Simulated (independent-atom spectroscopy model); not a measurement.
Electron backscattering and penetration of NdLu₃S₆

Material: NdLu₃S₆, density 6.375 g/cm³ (from a DFT-relaxed cell). Monte Carlo simulation with 6000 electron tracks, free-atom Dirac elastic cross sections and the Joy-Luo stopping power; no straggling, secondaries or channelling.

Input settings:

```yaml
task: "sem"
elements: ["Nd", "Lu", "S"]
counts: [1, 3, 6]
density: 6.375   # g/cm^3
beam_energy: [3, 10, 50]   # keV
tilt: 60   # deg
```

Beam tilt 60° from the normal.

```
beam (keV)  backscatter coefficient  mean exit energy / beam energy  depth holding 99 % of tracks (nm)  median deposition depth (nm)  radius holding 90 % of exits (nm)
         3                     0.53                            0.76                                 76                            17                                 44
        10                     0.57                            0.80                                450                           110                                260
        50                     0.60                            0.83                               6000                          1600                               3300
```

Run: 1.4 s of CPU time on 1 thread of Intel(R) Xeon(R) Processor @ 2.60GHz (shared host), peak memory 0.87 GiB.
